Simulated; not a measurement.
## Calculated field gradients at the nuclei for NaLi3V4O12

The cell is a Materials Project structure (computed, not necessarily an observed phase).

```
CELL_PARAMETERS angstrom
5.15860 -4.49628 0.00000
5.15860 4.49628 0.00000
-2.03156 0.00000 5.56331
ATOMIC_POSITIONS crystal
Na 0.28739 0.71261 0.00000
Li 0.08340 0.91660 0.50000
Li 0.91360 0.08640 0.00000
Li 0.72746 0.27254 0.50000
V 0.19319 0.38035 0.50113
V 0.61965 0.80681 0.49887
V 0.80339 0.61699 0.99565
V 0.38301 0.19661 0.00434
O 0.09203 0.61950 0.54457
O 0.38050 0.90797 0.45543
O 0.91199 0.38023 0.95570
O 0.61977 0.08801 0.04430
O 0.36833 0.34549 0.30376
O 0.65451 0.63167 0.69624
O 0.63797 0.65266 0.20324
O 0.34734 0.36203 0.79676
O 0.00529 0.21889 0.40734
O 0.78111 0.99471 0.59266
O 0.97937 0.78930 0.09912
O 0.21070 0.02063 0.90088
```

Sites (sets of like atoms) are named by element and the number of their first atom in this list.

All values are calculated (DFT, r2SCAN, plane waves and PAW, scalar-relativistic, 500 eV cutoff, Γ-centred 3×3×4 k-points, Fermi–Dirac smearing 0.02 eV), not measured.

C_Q = eQV_zz/h, which is 24.18 MHz for Q = 1 b and V_zz = 10²¹ V/m²; η = (V_xx − V_yy)/V_zz. Directions are in the Cartesian axes of the cell vectors above, for the atom listed; none is given where the gradient is under 0.02 or η is above 0.95.

```csv
site,first atom,first shell,V_zz (10²¹ V/m²),η,"direction of V_zz (x, y, z)"
Na,1,6 O at 2.29–2.64 Å,-1.11,0.20,0.00 1.00 0.00
Li2,2,6 O at 2.11–2.26 Å,0.053,0.05,0.51 0.00 0.86
Li3,3,6 O at 2.09–2.30 Å,0.078,0.59,0.45 0.00 0.89
Li4,4,"2 O at 2.07 Å, angle 88°; also 4 O at 2.48–2.62 Å",0.11,0.58,0.37 0.00 0.93
V5,5,4 O at 1.67–1.83 Å,3.52,0.95,-0.12 -0.36 0.93
V7,7,4 O at 1.67–1.83 Å,-3.91,0.46,0.74 0.55 0.39
O9,9,"1 V at 1.67 Å, 1 Li at 2.11 Å, angle 149°; also 1 Na at 2.64 Å",-2.79,0.23,0.78 -0.61 0.16
O11,11,"1 V at 1.67 Å, 1 Li at 2.09 Å, angle 147°; also 1 Li at 2.62 Å",-2.73,0.23,0.74 -0.65 0.19
O13,13,"2 V at 1.82–1.83 Å, angle 137°; also 1 Li at 2.48 Å",3.73,0.23,-0.30 0.54 0.79
O15,15,"2 V at 1.82–1.83 Å, angle 138°; also 1 Na at 2.42 Å",4.18,0.09,-0.23 0.54 0.81
O17,17,"1 V at 1.70 Å, 1 Li at 2.07 Å; also 2 Li at 2.24–2.30 Å",-3.15,0.04,-0.18 0.98 -0.06
O19,19,"1 V at 1.69 Å; also 2 Li at 2.22–2.26 Å, 1 Na at 2.29 Å",-3.57,0.14,-0.30 0.95 -0.09
```

At O13 and O15 V_zz runs parallel to the line that joins its two neighbours (within 5°) in each case. At Li4 V_zz stands upright on the plane of its two bonds (within 1°).

At this cell the r2SCAN pressure is -8 GPa, so with r2SCAN the cell would shrink if it were relaxed. The entry's cell may itself be off. The largest force is 1.5 eV/Å, so the atoms aren't at the calculated equilibrium and relaxing them would move these values. With these PAW files V_zz is typically within 2 to 3 % of all-electron values, but misses above 10 % occur on Li. Where η is near 1 the sign of V_zz means little.

The run behind this (20 atoms in its input) took 2.2 min (wall time) on one thread of Arm Neoverse V1. The command was `dft run input.yaml --threads 1 --pin off --max-ram 2560MiB --backend cpu --events-out ev --progress --plain --runs-dir out`. The host was shared, so the time is rough. The program was a development build.
